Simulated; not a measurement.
Here is the system:

TiSi:
```
TiSi
1.0
   -1.37174     1.37174     8.30082
    1.37174    -1.37174     8.30082
    1.37174     1.37174    -8.30082
Ti Si
2 2
Direct
  0.01392   0.01392   0.00000
  0.76392   0.26392   0.50000
  0.40208   0.40208   0.00000
  0.15208   0.65208   0.50000
```

This is the PBE-relaxed structure.

Task: All from PBE in a plane-wave PAW code, unless another level is named. Give the electronic character.

Result: metallic (no gap).

Task: Next, the formation energy from the elements (no fitted shifts)?

Result: -0.30 eV/atom.

Task: Next, the density of states at the Fermi level?

Result: 0.27 states/eV per atom (mean over ±0.08 eV).

Space group I4_1md. A made-up cell: these elements were put on the sites of a structure type; neither database checked (COD, Materials Project) lists it. COD files the formula under space group No. 25, so this cell is another polymorph or a model. Its standing as an ambient phase is unchecked. The cell was relaxed with PBE under the symmetry of its start; its stability against distortions is not shown here. The run is not spin-polarised. The references are the lowest solids computed at this level, not always the standard phases.

Potentials: the later of the program's two PAW sets.
